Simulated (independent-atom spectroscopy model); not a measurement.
## Cs₃Sc₂I₉: ion backscattering

Material: Cs₃Sc₂I₉, density 4.044 g/cm³ (from a DFT-relaxed cell). Simulated ion backscattering from a thin film (Rutherford cross sections with L'Ecuyer screening, mean atomic weights, no energy loss or resonances); ideal resolution, and atoms about as light as the ion give no peak.

Conditions: 2.3 MeV ⁴He ions, scattering angle 170°.

```
energy (keV)  assignment  relative intensity  kinematic factor  cross section (b/sr)
        1614          Sc                 3.5            0.7016                 0.431
        2029           I               100.0            0.8823                  2.76
        2041          Cs                35.9            0.8873                  2.98
```

**Question.** How do the shares of the listed intensity compare with the atomic fractions?

**Answer.** I: 71.8 % of the intensity, 64.3 % of the atoms; Cs: 25.8 % of the intensity, 21.4 % of the atoms; Sc: 2.5 % of the intensity, 14.3 % of the atoms. The Rutherford cross section grows roughly as Z².
